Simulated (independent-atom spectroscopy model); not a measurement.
Simulated ion backscattering from a thin film (Rutherford cross sections with L'Ecuyer screening, mean atomic weights, no energy loss or resonances); ideal resolution, and atoms about as light as the ion give no peak. Conditions: 3 MeV ⁷Li ions, scattering angle 160°.

Question: Which composition gives this spectrum?

```
energy (keV)  relative intensity
         147                0.78
        1752                11.2
        2549               100.0
```

In this model the signal per atom, relative to the largest, is 0.00194 for the peak at 147, 0.112 for the peak at 1752, 1.00 for the peak at 2549.

A. Er₂VB₃
B. Er₂V₂B₅
C. ErVB₄
D. Er₂VB₂

Answer: C. Assignments: 147 B, 1752 V, 2549 Er. Intensity over signal per atom gives B 0.78/0.00194 ≈ 400, V 11.2/0.112 ≈ 100, Er 100.0/1.00 ≈ 100, in the ratio 4 : 1 : 1.
